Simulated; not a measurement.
Starting cell, SnSb (rock salt):

```yaml
crystal:
  lattice:
    - [0.00000, 6.03915, 6.03915]
    - [3.01957, 0.00000, 3.01957]
    - [3.01957, 3.01957, 0.00000]
  atoms:
    - { symbol: Sn, position: [0.25000, 0.50000, 0.50000] }
    - { symbol: Sn, position: [0.75000, 0.50000, 0.50000] }
    - { symbol: Sb, position: [0.00000, 0.00000, 0.00000] }
    - { symbol: Sb, position: [0.50000, 0.00000, 0.00000] }
```

The atoms are displaced by Q × the pattern below (from a DFPT mode at L = (0.5, 0.0, 0.0), largest move 1; Q in Å), at fixed cell. (q is in reciprocal vectors of the primitive cell; the cell shown is doubled to hold the pattern.)

```
atom       x       y       z
----  ------  ------  ------
Sb3    0.577  -0.577  -0.577
Sb4   -0.577   0.577   0.577
```

Atoms not listed stay in place.

All values below come from LDA (plane waves to 420 eV, PAW, scalar-relativistic). k mesh 13×13×13 (Γ-centred), Fermi-Dirac smearing 0.05 eV. The energy includes the smearing's −TS. Compression counts positive. With partly filled bands, energies and forces of such displacements shift with the k mesh and the smearing. SnSb was relaxed with its symmetry unable to fall. Spin-orbit coupling is left out, though Sb is heavy. ΔE is measured from the undisplaced structure.

```
Q (Å)   −dE/dQ from forces (eV/Å)  P (GPa)  ΔE (meV/cell)
------  -------------------------  -------  -------------
-0.180                      2.327      0.9            207
-0.150                      1.930      0.7            [?]
-0.120                      1.537      0.4            [?]
-0.090                      1.147      0.2             51
-0.060                      0.761      0.1             23
-0.030                      0.379      0.0              6
0.000                       0.000      0.0              0
0.030                      -0.379      0.0              6
0.060                      -0.761      0.1             23
0.090                      -1.147      0.2             51
0.120                      -1.537      0.4            [?]
0.150                      -1.930      0.7            [?]
0.180                      -2.327      0.9            207
```

Q: Complete the blanks.

A: 
- -0.150, ΔE (meV/cell): 144
- -0.120, ΔE (meV/cell): 92
- 0.120, ΔE (meV/cell): 92
- 0.150, ΔE (meV/cell): 144

(For displaced atoms, the force is minus the slope of the energy, and its curvature is a force constant, which sets phonon frequencies.)
